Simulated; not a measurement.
In r²SCAN (plane waves, PAW), BaCd2Sb2 in the trigonal phase (P-3m1; Ba on 1a, Cd on 2d, Sb on 2d) relaxes to a = 4.819 Å, c = 8.149 Å. Ba has 6 nearest neighbours from 3.52 Å (octahedral); Cd has 4 nearest neighbours from 2.91 Å (tetrahedral). Against the elements it lies at -0.70 eV/atom, with no fitted shifts.

The Kohn–Sham gap is 0.22 eV (indirect). The valence maximum lies at Γ and the conduction minimum on the Γ–A line, 35 % of the way from Γ (2 equivalent valleys).

The workflow started from a Materials Project entry (that database holds measured and hypothetical structures alike); the Crystallography Open Database copy checked does not list it. Its standing as an ambient phase is unchecked. The r²SCAN relaxation kept the symmetry of its start; whether a distortion lowers the energy is not shown. The references are the lowest solids computed at this level, not always the standard phases. Scalar-relativistic: spin–orbit coupling is off unless named, which matters more the heavier the elements.

Potentials: the later of the program's two PAW sets.
